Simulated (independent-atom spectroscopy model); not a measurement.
Calculated thin-foil intensities (RBEB ionisation, xraylib yields and rates) for an ideal detector. Only a fixed set of main lines is modelled (Kα, Kβ; from Sc Lℓ, Lη, Lα, Lβ1-4,6,15, Lγ1-3; from Gd Mα and Mβ, which are rough), and Siegbahn partners within 80 eV are merged at their weighted mean. Lines under 0.5 % are left out. Conditions: 300 keV beam, spectrum up to 20 keV.

**Question.** Every element of the compound shows at least one peak. Which elements are present, and in what ratio?

| energy (keV) | relative intensity |
| --- | --- |
| 0.525 | 93.2 |
| 0.811 | 1.6 |
| 0.929 | 26.0 |
| 0.949 | 6.7 |
| 1.023 | 1.3 |
| 1.740 | 45.3 |
| 1.836 | 1.3 |
| 3.795 | 3.8 |
| 4.142 | 1.3 |
| 4.285 | 100.0 |
| 4.620 | 44.8 |
| 4.690 | 17.8 |
| 4.781 | 0.85 |
| 4.935 | 15.2 |
| 5.281 | 7.0 |
| 5.549 | 4.0 |
| 8.041 | 26.3 |
| 8.905 | 3.5 |

In this model the signal per atom, relative to the largest, is 0.506 for the peak at 0.525, 1.00 for the peak at 8.041, 0.860 for the peak at 1.740, 0.950 for the peak at 4.285.

**Answer.** Cs₄Si₂CuO₇. Assignments: 0.525 O Kα1,2, 0.811 Cu Lℓ, 0.929 Cu Lα1,2, 0.949 Cu Lβ1, 1.023 Cu Lβ3,4, 1.740 Si Kα1,2, 1.836 Si Kβ1,3, 3.795 Cs Lℓ, 4.142 Cs Lη, 4.285 Cs Lα1,2, 4.620 Cs Lβ1, 4.690 Cs Lβ3,4, 4.781 Cs Lβ6, 4.935 Cs Lβ2,15, 5.281 Cs Lγ1, 5.549 Cs Lγ2,3, 8.041 Cu Kα1,2, 8.905 Cu Kβ1,3. Intensity over signal per atom gives O 93.2/0.506 ≈ 180, Cu 26.3/1.00 ≈ 26, Si 45.3/0.860 ≈ 53, Cs 100.0/0.950 ≈ 110, in the ratio 7 : 1 : 2 : 4.
